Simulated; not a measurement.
Question: Li2CN2 in space group I4/mmm (No. 139; N on 4e, C on 2a, Li on 4d) is relaxed with PBE (plane waves, PAW). What lattice parameters of the conventional cell result?

Answer: a = 3.705 Å, c = 8.719 Å.

Question: Give the free coordinates with the occupied sites.

Answer: In one choice of origin and axes:

| atom | site | symmetry | x | y | z |
|---|---|---|---|---|---|
| N | 4e | 4mm | 0.0000 | 0.0000 | 0.1418 |
| C | 2a | 4/mmm | 0.0000 | 0.0000 | 0.0000 |
| Li | 4d | -4m2 | 0.0000 | 0.5000 | 0.2500 |

Question: Is it a metal or does it have a gap at this level?

Answer: A gap of 3.75 eV, direct.

The workflow started from an entry of the Crystallography Open Database (COD). Whether it is the stable phase at ambient conditions was not checked. Symmetry was held in the PBE relaxation; whether a distortion lowers the energy is not shown.

Potentials: the later of the program's two PAW sets.
